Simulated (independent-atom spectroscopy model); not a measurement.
**Tb₄FeGe₈: ion backscattering**

Material: Tb₄FeGe₈, density 7.944 g/cm³ (from a DFT-relaxed cell). Simulated ion backscattering from a thin film (Rutherford cross sections with L'Ecuyer screening, mean atomic weights, no energy loss or resonances); ideal resolution, and atoms about as light as the ion give no peak.

Conditions: 2.3 MeV ⁴He ions, scattering angle 165°.

```tsv
energy (keV)	assignment	relative intensity	kinematic factor	cross section (b/sr)
1734	Fe	4.0	0.7540	0.676
1852	Ge	48.6	0.8050	1.03
2083	Tb	100.0	0.9057	4.23
```

Question: How do the shares of the listed intensity compare with the atomic fractions?

Answer: Tb: 65.5 % of the intensity, 30.8 % of the atoms; Ge: 31.8 % of the intensity, 61.5 % of the atoms; Fe: 2.6 % of the intensity, 7.7 % of the atoms. The Rutherford cross section grows roughly as Z².
